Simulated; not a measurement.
EuSbAu:
```yaml
crystal:
  lattice:
    - [4.69786, 0.00000, 0.00000]
    - [-2.34893, 4.06847, 0.00000]
    - [0.00000, 0.00000, 8.45409]
  atoms:
    - { symbol: Sb, position: [0.33333, 0.66667, 0.25000], spin: -0.1 }
    - { symbol: Sb, position: [0.66667, 0.33333, 0.75000], spin: -0.1 }
    - { symbol: Au, position: [0.33333, 0.66667, 0.75000] }
    - { symbol: Au, position: [0.66667, 0.33333, 0.25000] }
    - { symbol: Eu, position: [0.00000, 0.00000, 0.00000], spin: 7.1 }
    - { symbol: Eu, position: [0.00000, 0.00000, 0.50000], spin: 7.1 }
```

Relaxed with r²SCAN. Special points in fractions of this cell's reciprocal vectors: Γ (0.000, 0.000, 0.000); M (0.500, 0.000, 0.000); K (0.333, 0.333, 0.000); A (0.000, 0.000, 0.500); L (0.500, 0.000, 0.500); H (0.333, 0.333, 0.500).

List the band energies nearest the Fermi level at these points for DFT-r²SCAN with PAW potentials.

In eV from the Fermi level; about four levels below and three above (degenerate sets whole), none deeper than 8.9 eV; points with the same levels are listed once.

| k | below | above |
|---|---|---|
| Γ ↑ | -0.37 -0.37 -0.26 -0.07 | 0.15 0.76 0.76 |
| M ↑ | -0.34 -0.30 -0.26 -0.17 | 0.13 2.15 2.87 |
| K ↑ | -0.37 -0.37 -0.37 -0.34 -0.32 | 1.19 1.19 2.09 2.09 |
| A ↑ | -0.06 -0.06 -0.06 -0.06 | 0.07 0.07 1.91 1.91 1.91 1.91 |
| L ↑ | -0.33 -0.33 -0.31 -0.31 | 0.07 0.07 1.45 1.45 |
| H ↑ | -0.34 -0.34 -0.33 -0.33 | 0.34 0.34 2.88 2.88 |
| Γ ↓ | -0.82 -0.82 -0.45 -0.06 | 0.24 0.24 1.61 |
| M ↓ | -2.73 -2.11 -1.85 -1.71 | 0.24 0.61 2.22 |
| K ↓ | -4.34 -3.07 -1.68 -1.68 | 1.63 1.63 2.47 2.47 |
| A ↓ | -0.37 -0.37 -0.37 -0.37 -0.21 -0.21 | 2.51 2.51 2.51 2.51 |
| L ↓ | -2.44 -2.44 -1.41 -1.41 | 0.49 0.49 1.62 1.62 |
| H ↓ | -3.72 -3.72 -1.31 -1.31 | 0.74 0.74 3.11 3.11 |

Space group P6_3/mmc. The workflow started from an entry of the Crystallography Open Database (COD). Whether it is the stable phase at ambient conditions was not checked. The cell was relaxed with r²SCAN under the symmetry of its start; whether a distortion lowers the energy is not shown. The final state is ferromagnetic, chosen from 2 collinear starts compared on coarse meshes (ties went to the first, and starts can fall back to one state), not a proven ground state. The 4f shell is in the valence, and the state reached may lie above the lowest one. Other orbital occupations within this spin state were not tried. No Hubbard U is applied. Spin–orbit coupling is left out wherever it is not named.

Potentials: the later of the program's two PAW sets.
